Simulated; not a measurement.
Here is the system:

NbSiB:
```
NbSiB
1.0
    1.64532    -6.72663     0.00000
    1.64532     6.72663     0.00000
    0.00000     0.00000     3.17859
Si B Nb
2 2 2
Direct
  0.70241   0.29759   0.25000
  0.29759   0.70241   0.75000
  0.46714   0.53286   0.75000
  0.53286   0.46714   0.25000
  0.09787   0.90213   0.75000
  0.90213   0.09787   0.25000
```

This is the r²SCAN-relaxed structure.

All from the unnamed program at the r²SCAN level (PAW), unless another level is named. Give the electronic character.

metallic (no gap).

And the density of states at the Fermi level?

0.12 states/eV per atom (mean over ±0.08 eV).

And the formation energy from the elements (no fitted shifts)?

-0.60 eV/atom.

Space group Cmcm. The start of the workflow was typed in or built on a structure type; neither database checked (COD, Materials Project) lists it. Its standing as an ambient phase is unchecked. The r²SCAN relaxation kept the symmetry of its start; its stability against distortions is not shown here. No spin polarisation was allowed. The references are the lowest solids computed at this level, not always the standard phases. Spin–orbit coupling is left out wherever it is not named.

Potentials: the earlier of the program's two PAW sets. The files were generated under PBE; for other functionals the program regenerates the frozen cores, and for LDA and PBEsol the local potential too.
